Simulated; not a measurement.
BaHfO₃ (cubic perovskite)

```xyz
5
Lattice="4.1575 0.0000 0.0000 0.0000 4.1575 0.0000 0.0000 0.0000 4.1575" Properties=species:S:1:pos:R:3 pbc="T T T"
Ba     2.0788     2.0788     2.0788
Hf     0.0000     0.0000     0.0000
O      0.0000     2.0788     0.0000
O      2.0788     0.0000     0.0000
O      0.0000     0.0000     2.0788
```

The slice is a {100} plane (indices of the conventional cell) through the point (0.000, 0.500, 0.000) (fractional), spanned by u = [100] and v = [010] in vectors of this cell: u (4.16 Å) and v (4.16 Å, at 90° to u). It covers one period; positions are fractions (u, v).

Calculation: PBEsol (plane waves to 420 eV, PAW, scalar-relativistic). k mesh 8×8×8. Inside the PAW spheres the values are not all-electron values, and peaks at nuclei hang on which shells count as valence. BaHfO3 is run without spin polarisation. BaHfO3 was relaxed with its symmetry unable to fall. Spin-orbit coupling is left out, though Hf is heavy. The relaxation of BaHfO3 began in P4mm and ended in this group.

Problem. Around which element is the density of the highest valence band (whole band, smooth part) largest on this plane?

Solution. O. Mean over a disc round each atom, of radius 0.45 times the shortest bond: O 0.104, Hf 0.006 e/Å³.

Problem. Around which element is the density of the lowest conduction band (whole band as if filled, smooth part) largest on this plane?

Solution. Hf. Mean over a disc round each atom, of radius 0.45 times the shortest bond: Hf 0.074, O 0.020 e/Å³.

Problem. What is the ELF at the density minimum of the shortest Hf–O line in this plane (2.08 Å)?

Solution. 0.2.

Problem. Sketch the electron localisation function (ELF) on this plane as a map.

Solution. 
```
|xxx@@%*-.       .-*%@@xx|
|xx@@@#+:         :+#@@@x|
|@@@@%*-.         .-*%@@@|
|@@%#*=:    ...    :=*#%@|
|+==--..  .:---:.  ..--==|
|.....  .:-+***+-:.  ....|
|==-..  .=*#%%%#*=.  ..-=|
|%%#+:..-*%@@@@@%*-..:+#%|
|@@@#+..-#@@@@@@@#-..+#@@|
|xx@@#-.=%@@xxx@@%=.-#@@x|
|xxx@%=.=@@xxxxx@@=.=%@xx|
|xxx@%=.+@@xxxxx@@+.=%@xx|
|xxx@%=.=@@xxxxx@@=.=%@xx|
|xx@@#-.=%@@xxx@@%=.-#@@x|
|@@@#+..-#@@@@@@@#-..+#@@|
|%%#+:..-*%@@@@@%*-..:+#%|
|==-..  .=*#%%%#*=.  ..-=|
|.....  .:-+***+-:.  ....|
|+==--..  .:---:.  ..--==|
|@@%#*=:    ...    :=*#%@|
|@@@@%*-.         .-*%@@@|
|xx@@@#+:         :+#@@@x|
|xxx@@%*-.       .-*%@@xx|
|xxx@@%*-.       .-*%@@xx|
```
Scale: ten equal steps from 0.01 (start of ' ') to 0.85 (end of '@'), in the order ' .:-=+*#%@'. Values: electron localisation function (ELF). The map has 24 points along u (one character each, u = 0 at the left) and 24 along v (v = 0 in the bottom row). Points within 0.4 Å of a nucleus are blanked (x), as the pseudised field means little there.
